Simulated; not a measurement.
Clean, relaxed (101) surface of Ta$_{2}$Si, space group I4/mcm (No. 140) (top face towards +c; atoms held fixed, by place in the list: 1, 2, 3, 4, 5, 6):

```yaml
crystal:
  lattice:
    - [5.01794, 0.00000, 0.00000]
    - [1.26544, 4.85576, 0.00000]
    - [0.00000, 0.00000, 23.51926]
  atoms:
    - { symbol: Ta, position: [0.23292, 0.55906, 0.36141] }
    - { symbol: Si, position: [0.69791, 0.69791, 0.37580] }
    - { symbol: Ta, position: [0.83676, 0.16289, 0.39020] }
    - { symbol: Ta, position: [0.35766, 0.03153, 0.44420] }
    - { symbol: Si, position: [0.49651, 0.49651, 0.45860] }
    - { symbol: Ta, position: [0.96150, 0.63537, 0.47300] }
    - { symbol: Ta, position: [0.83087, 0.15322, 0.52724] }
    - { symbol: Si, position: [0.28969, 0.29713, 0.54034] }
    - { symbol: Ta, position: [0.44137, 0.76151, 0.55695] }
    - { symbol: Ta, position: [0.95647, 0.63185, 0.60655] }
    - { symbol: Si, position: [0.10855, 0.09407, 0.63134] }
    - { symbol: Ta, position: [0.58081, 0.25252, 0.62849] }
```

Theory: DFT PBEsol, scalar-relativistic, plane waves, PAW. Plane waves to 420 eV, a k mesh through Γ of 6×6×1 on the computed 12-atom cell and Gaussian smearing (0.10 eV); no spin polarisation. A dipole correction removes the field between periodic images along c.

Se (atom) is adsorbed on the top face, one adsorbate per 24.4 Å², and relaxed from 3 starting sites (fractions of a and b). E_ads counts from the clean slab and the free adsorbate (spin-polarised where it has unpaired electrons); negative means bound. Heights count from the highest slab atom after relaxation. Δφ is the top face's. Δp counts per cell along +c. Bonded neighbours lie within 1.25 times the sum of covalent radii (1.35 for H) and, on that scale, within 12 % of the closest. With the adsorbate the cell is lengthened along c to keep the vacuum.

```
                            start ends at E_ads (eV) height (Å) shortest contact  Δφ (eV)  Δp (e·Å)
         top (Si) at (0.11, 0.09) (0.86, 0.43), 2 bonded neighbours (Ta)       -5.18        1.70      Se–Ta 2.52 Å    +0.34    -0.051
hollow (Ta-Si-Ta) at (0.88, 0.99) (0.86, 0.89), 2 bonded neighbours (Ta)       -5.53        1.68      Se–Si 2.48 Å    +0.60    -0.090
   bridge (Si-Ta) at (0.53, 0.86) (0.54, 0.72), 4 bonded neighbours (Ta)       -5.98        0.99      Se–Ta 2.57 Å     0.00    -0.005
```

Among the sites tried, the lowest end comes from the bridge (Si-Ta) at (0.53, 0.86) start; other sites may lie lower.

Each end is the local minimum or symmetric point that its start leads to. The slab is only 6.5 Å thick, so the energies aren't converged with thickness.

Cost: 4 runs of about 95 core-minutes in all, on Intel Xeon Processor @ 2.70GHz (shared hosts).